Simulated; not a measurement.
SnPS3:
```
SnPS3
1.0
    3.23026     1.86499     6.26541
   -3.23026     1.86499     6.26541
    0.00000    -3.72998     6.26541
Sn P S
2 2 6
Direct
  0.80849   0.80849   0.80849
  0.19151   0.19151   0.19151
  0.55843   0.55843   0.55843
  0.44157   0.44157   0.44157
  0.25227   0.66886   0.84149
  0.74773   0.33114   0.15851
  0.66886   0.84149   0.25227
  0.33114   0.15851   0.74773
  0.84149   0.25227   0.66886
  0.15851   0.74773   0.33114
```

Relaxed with LDA. Special points in fractions of this cell's reciprocal vectors: Γ (0.000, 0.000, 0.000); T (0.500, 0.500, 0.500); H2 (0.774, 0.226, 0.500); H0 (0.500, -0.226, 0.226); L (0.500, 0.000, 0.000); S0 (0.363, -0.363, 0.000); S2 (0.637, 0.000, 0.363); F (0.500, 0.000, 0.500).

### Question
List the band energies nearest the valence-band maximum at these points for the unnamed program at the LDA level (PAW).

### Answer
In eV from the valence-band maximum; about four levels below and three above (degenerate sets whole), none deeper than 8.9 eV; points with the same levels are listed once.

```csv
k,below,above
Γ,-1.34 -1.34 -1.31 -0.30,1.69 2.51 2.51 2.52
T,-1.65 -1.65 -0.44 -0.25,1.25 2.33 2.41
H2,-1.65 -1.45 -1.09 -0.67,1.36 2.16 2.48
L,-1.75 -1.36 -0.92 -0.54,1.81 2.18 2.19
S0,-1.61 -1.51 -1.05 -0.85,1.31 2.19 2.42
F,-1.60 -1.17 -1.10 -0.58,1.74 2.04 2.40
```

Space group R-3. The first step of the workflow began from a Materials Project structure, measured or hypothetical; the Crystallography Open Database copy checked does not list it. COD files the formula under space group No. 7, 14, so this cell is another polymorph or a model. Its standing as an ambient phase is unchecked. The cell was relaxed with LDA under the symmetry of its start; its stability against distortions is not shown here. A crystal of weakly bound layers computed without a dispersion correction: the cell and the soft elastic constants depend strongly on that. Scalar-relativistic: spin–orbit coupling is off unless named, which matters more the heavier the elements.

Potentials: the later of the program's two PAW sets.
